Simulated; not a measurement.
WN in space group P-6m2 (No. 187; N on 1a, W on 1d), a = 2.8403 Å, b = 2.8403 Å, c = 2.8787 Å, α = 90.00°, β = 90.00°, γ = 120.00°.

Relaxed with PBEsol (plane waves, PAW). Indices refer to the conventional cell of P-6m2, a = b = 2.8403 Å, c = 2.8787 Å, α = β = 90.00°, γ = 120.00°.

Simulate the powder diffraction pattern (Cu Kα1, λ = 1.54056 Å; lines above 1 %) up to 2θ = 90°.

Simulated powder pattern, Cu Kα1, λ = 1.54056 Å (kinematic, ideal powder, no thermal factors, no anomalous dispersion; the 30 strongest lines at most, above 1 %, up to 2θ = 90°):

| 2θ (°) | d (Å) | I/Imax (%) | hkl |
|---|---|---|---|
| 31.04 | 2.879 | 45 | (0001) |
| 36.50 | 2.460 | 97 | (1 0 -1 0) |
| 48.65 | 1.870 | 100 | (1 0 -1 1) |
| 64.71 | 1.439 | 7.5 | (0002) |
| 65.69 | 1.420 | 22 | (1 1 -2 0) |
| 74.43 | 1.274 | 25 | (1 1 -2 1) |
| 76.64 | 1.242 | 24 | (1 0 -1 2) |
| 77.56 | 1.230 | 12 | (2 0 -2 0) |
| 85.85 | 1.131 | 21 | (2 0 -2 1) |

The workflow started from an entry of the Crystallography Open Database (COD), which files this formula under 2 space groups. Its standing as an ambient phase is unchecked. Symmetry was held in the PBEsol relaxation; whether a distortion lowers the energy is not shown. No spin polarisation was allowed. Spin–orbit coupling is left out wherever it is not named.

Potentials: the later of the program's two PAW sets.
